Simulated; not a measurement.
RaIn3 in the AuCu3-type structure

Level of theory: DFT, PBE, scalar-relativistic, no spin polarisation; plane waves to 600 eV with PAW datasets, Γ-centred 8×8×8 mesh, 0.05 eV Gaussian smearing. The datasets are the program's generated set soft_2.

```
CELL_PARAMETERS angstrom
5.16304 0.00000 0.00000
0.00000 5.16304 0.00000
0.00000 0.00000 5.16304
ATOMIC_POSITIONS crystal
Ra 0.00000 0.00000 0.00000
In 0.00000 0.50000 0.50000
In 0.50000 0.50000 0.00000
In 0.50000 0.00000 0.50000
```

The start was a prototype's sites filled with these elements, not a measured cell.

The cell is relaxed to zero pressure at this level.

- Space group: Pm-3m (No. 221)
- Volume: 34.41 Å³/atom
- Band gap: zero (metallic)
- Density of states at the Fermi level: 0.80 states/(eV·atom)
- Bader charges: Ra 1.01; In -0.34 e
- Formation energy from the elements (0 K, uncorrected): -0.14 eV/atom
- Pressure derivative B0′: 4.6

Problem. Fill in the bulk modulus (Birch–Murnaghan) (PBE).

Solution. 26 GPa.

The calculation's cell holds 59 valence electrons, an odd number. Without magnetic order each band takes two, so one stays part-filled and the crystal must be a metal.

No spin–orbit coupling, a notable omission for heavy elements.

Timing: 8 of the runs behind this (PBE single point; inputs of 4 atoms) took 41 s to 2.3 min of wall time each (median 43 s), on 2 threads (processor not recorded). The program was a development build.
